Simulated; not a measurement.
Unnamed-code input:

Unnamed-code input:
```yaml
crystal:
  lattice:
    - [1.9650648347, -7.2432800038, 0.0]
    - [1.9650648347, 7.2432800038, 0.0]
    - [0.0, 0.0, 5.6062948789]
  atoms:
    - { symbol: Sr, position: [0.3401912008, 0.6598087992, 0.0392349784] }
    - { symbol: Sr, position: [0.6598087992, 0.3401912008, 0.5392349784] }
    - { symbol: Mg, position: [0.9160129092, 0.0839870908, 0.5948614254] }
    - { symbol: Mg, position: [0.0839870908, 0.9160129092, 0.0948614254] }
    - { symbol: F, position: [0.8386060214, 0.1613939786, 0.3081378544] }
    - { symbol: F, position: [0.1613939786, 0.8386060214, 0.8081378544] }
    - { symbol: F, position: [0.0352739554, 0.9647260446, 0.4337899174] }
    - { symbol: F, position: [0.9647260446, 0.0352739554, 0.9337899174] }
    - { symbol: F, position: [0.7978680245, 0.2021319755, 0.7871928194] }
    - { symbol: F, position: [0.2021319755, 0.7978680245, 0.2871928194] }
    - { symbol: F, position: [0.4141559901, 0.5858440099, 0.6197730051] }
    - { symbol: F, position: [0.5858440099, 0.4141559901, 0.1197730051] }
kpoints:
  mp_grid: { grid: [7, 7, 5] }
basis: { xc_grid: 2 }
hamiltonian:
  xc: pbesol
  pseudopotentials: { paw: { folder: ./paw }, kind: paw }
scf:
  occupations: { method: gaussian, width: 0.01 }
relax:
  f_tol: 0.002
  max_steps: 60
  cell: { stress_tol: 0.015 }
output: { eigenvalues: true }
```

Output (shortened):

```
Relaxation: its limit of steps is 60 (relax.max_steps)
Pseudopotentials: kind: paw
Pseudopotential: Sr, paw, valence charge 10
Pseudopotential: Mg, paw, valence charge 10
Pseudopotential: F, paw, valence charge 7
Functional definition: PBEsol
Crystal: 12 atoms, lattice volume = 159.595 Å³
Basis set: ecut = 420 eV, 3149 PW (Γ), exchange–correlation on 108×108×80 points (8 copies of the dense FFT grid, shifted against one another)
Bands: 60, of which v1, the nominal top of the filled ones, is band 48 counted from 1 (47 counted from 0)
Symmetry: 4 space group operations
Space group: Cmc21 (ITA 36), of the structure as read, at distance tolerance 5.4e-5 Å
k-points: 48 of 245 (time reversal used)
PAW frozen core: Sr, regenerated for the run's functional, and the local potential with it
PAW frozen core: Mg, regenerated for the run's functional, and the local potential with it
PAW frozen core: F, regenerated for the run's functional, and the local potential with it
Initial density: superposition of atomic densities (chi_scale 0.1, normalization cell, long waves kept (reshape's long-wave potential 0.10 eV rms))
Initial wavefunctions: pseudopotential atomic-orbital guess
Eigensolver: davidson
Functional: x = pbesol(κ = 0.804, μ = 0.12345679012345678), c = pbesol(β = 0.046)
all-band conjugate gradients solve this SCF's bands
SCF 1 converged in 11 iterations: F = -17234.407362 eV  dr2 = 1.64e-8
relax step   1: F+E_penalty+E_count = -17234.40736188 eV  Δ(F+E_penalty+E_count) = +0.000e0 eV  max|allowed force component| = 2.887e-3 eV/Å  Δτ_max = 0.0000 Å  P = -0.013 GPa  Ω = 159.595 Å³  (11 SCF iters, dr2 threshold 1.00e-7 eV, accepted)
density extrapolation: transplant  |δρ|_rms = 6.098e-2 e/Å³  SAD shift = 7.662e-4 e/Å³
Crystal: 12 atoms, lattice volume = 159.569 Å³
Initial density: handed on by an earlier stage of this run
Initial wavefunctions: those handed on with the density
SCF 2 converged in 5 iterations: F = -17234.407422 eV  dr2 = 3.60e-10
relax step   2: F+E_penalty+E_count = -17234.40742249 eV  Δ(F+E_penalty+E_count) = -6.061e-5 eV  max|allowed force component| = 1.990e-3 eV/Å  Δτ_max = 0.0003 Å  P = -0.003 GPa  Ω = 159.569 Å³  energy of the carried Pulay correction = +5.795e-5 eV  (5 SCF …
Crystal: 12 atoms, lattice volume = 159.569 Å³
Initial wavefunctions: pseudopotential atomic-orbital guess (no wavefunctions were taken with the density)
SCF 3 converged in 8 iterations: F = -17234.407391 eV  dr2 = 1.16e-12
relax step   3: F+E_penalty+E_count = -17234.40739087 eV  Δ(F+E_penalty+E_count) = +3.162e-5 eV  max|allowed force component| = 1.992e-3 eV/Å  Δτ_max = 0.0000 Å  P = -0.004 GPa  Ω = 159.569 Å³  stress off target by 5.90e-3 GPa  SCF on the basis re-selected at …
SCF converged after 8 iterations
Free energy (F): -17234.407391 eV
Harris-Foulkes:  -17234.407391 eV  (|F-HF|=0.00e0)
Internal energy: -17234.407391 eV  (E = F + TS)
E sigma→0 (E₀):  -17234.407391 eV
Fermi energy:    6.356421 eV
--- Per-component energies (eV) ---
  E_band       = -1080.937077
  E_kinetic    = 2196.893353
  E_local      = -9475.606342  (includes V_loc(G=0)·N_el)
  E_nonlocal   = 1559.611259
  E_hartree    = 3280.463909
  E_xc         = -1013.778021
  E_vxc        = -1171.040119  (∫ρ·V_xc dr)
  E_paw        = -7444.784733  (= ΣΔE_a)
  E_vpaw       = -751.728221  (= ΣTr[D̂ρ^β])
  E_aug_tail   = 0.005133  (compensation charges beyond the density's cutoff)
  E_ewald      = -6337.937910
  E_core_change = 0.725962  (= ΣΔE_core)
  E_smearing   =  0.000000  (= −TS)
  E_closure    =  0.000000  (closes the sum)
  Σ components = -17234.407391   (vs F -17234.407391, Δ=0.00e0)
--- Forces (eV/Å), atoms counted from 1 ---
  atom   1  Sr     0.00000000     0.00024798    -0.00031647
  atom   2  Sr     0.00000000    -0.00024798    -0.00031647
  atom   3  Mg     0.00000000    -0.00199238     0.00059493
  atom   4  Mg     0.00000000     0.00199238     0.00059493
  atom   5  F      0.00000000     0.00032505     0.00063264
  atom   6  F      0.00000000    -0.00032505     0.00063264
  atom   7  F      0.00000000     0.00122667     0.00003894
  atom   8  F      0.00000000    -0.00122667     0.00003894
  atom   9  F      0.00000000     0.00013386     0.00000507
  atom  10  F      0.00000000    -0.00013386     0.00000507
  atom  11  F      0.00000000    -0.00077168    -0.00095505
  atom  12  F      0.00000000     0.00077168    -0.00095505
  max |Σ_I F_I| component: 1.11e-7 eV/Å
--- Stress (GPa, compression-positive) ---
       -0.000781       0.000000       0.000000
        0.000000      -0.005901       0.000000
        0.000000       0.000000      -0.003974
  P = ⅓ Tr σ = -0.0036 GPa (-0.036 kbar)
  The stress holds the Pulay correction. Without it, at fixed plane waves, as pw.x and ABINIT print it: P = -0.3691 GPa
  The stress includes an estimate of the error left by incomplete SCF convergence (largest component 0.0000 GPa).
--- Band table (eV; the first three rows and the last of 48) ---
  k-point 0: bands = ["-67.1409", "-67.1407", "-34.1118", "-34.1059", "-34.1024", "-34.0982", "-34.0979", "-34.0976", "-27.3236", "-27.2969", "-17.0696", "-16.8544", "-16.5934", "-16.5558", "-16.5145", "-16.3876", "-16.3140", "-16.2696", "-9.3650", "-9.3301", …
  k-point 1: bands = ["-67.1409", "-67.1407", "-34.1114", "-34.1070", "-34.1015", "-34.0984", "-34.0979", "-34.0976", "-27.3208", "-27.2993", "-17.0557", "-16.8877", "-16.5922", "-16.5538", "-16.5125", "-16.4127", "-16.2933", "-16.2526", "-9.3695", "-9.3327", …
  k-point 2: bands = ["-67.1408", "-67.1408", "-34.1104", "-34.1088", "-34.1001", "-34.0990", "-34.0978", "-34.0977", "-27.3139", "-27.3057", "-17.0156", "-16.9546", "-16.5858", "-16.5700", "-16.4875", "-16.4528", "-16.2569", "-16.2399", "-9.3718", "-9.3589", …
  k-point 47: bands = ["-67.1408", "-67.1408", "-34.1104", "-34.1089", "-34.1001", "-34.0990", "-34.0978", "-34.0977", "-27.3137", "-27.3058", "-17.0167", "-16.9458", "-16.6327", "-16.6237", "-16.4222", "-16.4065", "-16.2624", "-16.2506", "-9.3754", …
  band table: 60 of 60 bands, residual norms ≤ 1.0e-3 eV
--- Relaxed structure (2 steps of the walk, 2 accepted, 1 SCFs on fresh bases) ---
  F+E_penalty+E_count = -17234.40739087 eV   max|allowed force component| = 1.992e-3 eV/Å   (the final SCF, on the basis selected at the relaxed cell)
to start a new deck from the relaxed geometry:
  cell:  # Å, volume = 159.5692 Å³
    - [1.9650297187085666, -7.242267557784966, 0.0]
    - [1.9650297187085666, 7.242267557784966, 0.0]
    - [0.0, 0.0, 5.606287071851881]
  atoms:
    - { symbol: Sr, position: [0.3401872178276019, 0.6598127821723982, 0.039244813004457896] }
    - { symbol: Sr, position: [0.6598127821723982, 0.3401872178276019, 0.5392448130044579] }
    - { symbol: Mg, position: [0.916013962738818, 0.08398603726118209, 0.594848660015061] }
    - { symbol: Mg, position: [0.08398603726118209, 0.916013962738818, 0.0948486600150609] }
    - { symbol: F, position: [0.8385847265059664, 0.1614152734940335, 0.308143253852222] }
    - { symbol: F, position: [0.1614152734940335, 0.8385847265059664, 0.808143253852222] }
    - { symbol: F, position: [0.03528441240665531, 0.9647155875933446, 0.4337771071829729] }
    - { symbol: F, position: [0.9647155875933446, 0.03528441240665531, 0.9337771071829729] }
    - { symbol: F, position: [0.7978637691307884, 0.20213623086921167, 0.7872305211460676] }
    - { symbol: F, position: [0.20213623086921167, 0.7978637691307884, 0.2872305211460675] }
    - { symbol: F, position: [0.4141661671242256, 0.5858338328757743, 0.6197456448992191] }
    - { symbol: F, position: [0.5858338328757743, 0.4141661671242256, 0.11974564489921899] }
```

Cost: roughly 2.6 core-minutes on shared cores.

Space group Cmc2_1. The workflow started from a Materials Project entry (that database holds measured and hypothetical structures alike); the Crystallography Open Database files this formula in space group No. 36, but the cells were not matched. Its standing as an ambient phase is unchecked. The PBEsol relaxation kept the symmetry of its start; whether a distortion lowers the energy is not shown. Scalar-relativistic: spin–orbit coupling is off unless named, which matters more the heavier the elements.

Potentials: the earlier of the program's two PAW sets. The files were generated under PBE; for other functionals the program regenerates the frozen cores, and for LDA and PBEsol the local potential too.

The unnamed code is a plane-wave DFT program.
